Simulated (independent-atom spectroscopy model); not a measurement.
Model calculation of the angle-resolved photoelectron peak ratio of a uniform film on a substrate, with effective attenuation lengths from TPP-2M inelastic mean free paths (nominal band gaps) corrected for elastic scattering by the single-scattering albedo, Dirac-Hartree-Slater cross sections, magic-angle geometry in the dipole approximation. Angles are from the surface normal. Film Pd (10.93 g/cm³) on SiO₂ (2.2 g/cm³), photon energy 1486.7 eV, peaks Pd 3d5/2 (film) and O 1s (substrate).

Attenuation lengths: 1.26 nm for the film peak in the film, 1.08 nm for the substrate peak in the film and 2.59 nm in the substrate.

Q: The model is R = R∞·[1 − exp(−d/(L_f cos θ))]/exp(−d/(L_s cos θ)), with L_f and L_s the lengths of the film and substrate peaks in the film, and R∞ = 2.196 the ratio of the two bulk signals. How thick is the film?

| emission angle (°) | film/substrate ratio |
| --- | --- |
| 0 | 0.917 |
| 10 | 0.935 |
| 20 | 0.991 |
| 30 | 1.10 |
| 40 | 1.29 |
| 45 | 1.43 |
| 50 | 1.63 |
| 55 | 1.90 |

A: d = 0.42 nm. At normal emission 1 − exp(−d/L_f) = 0.283 and exp(−d/L_s) = 0.678, which gives R ≈ 0.917.
